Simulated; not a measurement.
Tl3VSe4 in space group I-43m (No. 217; V on 2a, Tl on 6b, Se on 8c) at seven volumes, the unnamed program at the PBEsol level (PAW), the cubic cell held fixed and the atoms relaxed at each. One row is withheld.

```csv
V (Å³/atom),P (GPa)
25.566,3.25
26.409,1.95
27.252,0.88
28.095,0.00
28.938,?
29.781,-1.36
30.624,-1.87
```

Fit the shown pressures and predict the withheld one.

Third-order Birch–Murnaghan: P = (3/2)B₀(x^(7/2) − x^(5/2))[1 + (3/4)(B′ − 4)(x − 1)] with x = (V₀/V)^(2/3). Least squares on the six rows gives V₀ = 28.088 Å³/atom, B₀ = 27.04 GPa, B′ = 5.18. At V = 28.938, x = 0.9803 and P = -0.75 GPa. The run itself gave -0.71 GPa.

The workflow started from a Materials Project entry (that database holds measured and hypothetical structures alike); the Crystallography Open Database copy checked does not list it. Whether it is the stable phase at ambient conditions was not checked. The PBEsol relaxation kept the symmetry of its start; whether a distortion lowers the energy is not shown. The run is not spin-polarised. Spin–orbit coupling is left out wherever it is not named.

Potentials: the later of the program's two PAW sets.
